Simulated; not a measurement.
A starting guess for ZrO$_{2}$:

```xyz
6
Lattice="3.6000 0.0000 0.0000 0.0000 3.6000 0.0000 0.0000 0.0000 5.1800" Properties=species:S:1:pos:R:3 pbc="T T T"
Zr     0.0000     0.0000     0.0000
Zr     1.8000     1.8000     2.5900
O      0.0000     1.8000     1.0531
O      0.0000     1.8000     3.6431
O      1.8000     0.0000     1.5369
O      1.8000     0.0000     4.1269
```

Q: What pressure and largest force component does plane-wave PAW r²SCAN find here?

A: 0.7 GPa and 0.08 eV/Å.

Q: Cell and atoms are relaxed under the start's symmetry. What changes?

A: The volume grows by 1.0 % and the energy changes by -1 meV/atom; space group P4_2/nmc. Structure at the end of this relaxation, on a 7×7×5 k-mesh:
```xyz
6
Lattice="3.6013 0.0000 0.0000 0.0000 3.6013 0.0000 0.0000 0.0000 5.2281" Properties=species:S:1:pos:R:3 pbc="T T T"
Zr     0.0000     0.0000     0.0000
Zr     1.8007     1.8007     2.6140
O      0.0000     1.8007     1.0288
O      0.0000     1.8007     3.6429
O      1.8007     0.0000     1.5852
O      1.8007     0.0000     4.1992
```

This is a known high-temperature phase of the composition, computed here at zero pressure and temperature. The cell was relaxed with r²SCAN under the symmetry of its start; whether a distortion lowers the energy is not shown. No spin polarisation was allowed.

Potentials: the later of the program's two PAW sets.
